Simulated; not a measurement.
A starting guess for AlGaAs₂:

```yaml
crystal:
  lattice:
    - [4.00010, 0.00000, 0.00000]
    - [0.00000, 4.00010, 0.00000]
    - [0.00000, 0.00000, 5.65700]
  atoms:
    - { symbol: Ga, position: [0.00000, 0.00000, 0.00000] }
    - { symbol: As, position: [0.50000, 0.00000, 0.24966] }
    - { symbol: Al, position: [0.50000, 0.50000, 0.50000] }
    - { symbol: As, position: [0.00000, 0.50000, 0.75034] }
```

### Question
What pressure and largest force component does the unnamed program at the PBEsol level (PAW) find here?

### Answer
0.4 GPa and 0.04 eV/Å.

### Question
Cell and atoms are relaxed under the start's symmetry. What changes?

### Answer
The volume grows by 0.6 % and the energy changes by 0 meV/atom; space group P-4m2. Structure at the end of this first relaxation, on a coarse k-mesh:
```yaml
crystal:
  lattice:
    - [4.01282, 0.00000, 0.00000]
    - [0.00000, 4.01282, 0.00000]
    - [0.00000, 0.00000, 5.65309]
  atoms:
    - { symbol: Ga, position: [0.00000, 0.00000, 0.00000] }
    - { symbol: As, position: [0.50000, 0.00000, 0.25022] }
    - { symbol: Al, position: [0.50000, 0.50000, 0.50000] }
    - { symbol: As, position: [0.00000, 0.50000, 0.74978] }
```

The start of the workflow was typed in or built on a structure type; neither database checked (COD, Materials Project) lists it. Its standing as an ambient phase is unchecked. The cell was relaxed with PBEsol under the symmetry of its start; whether a distortion lowers the energy is not shown.

Potentials: the later of the program's two PAW sets.
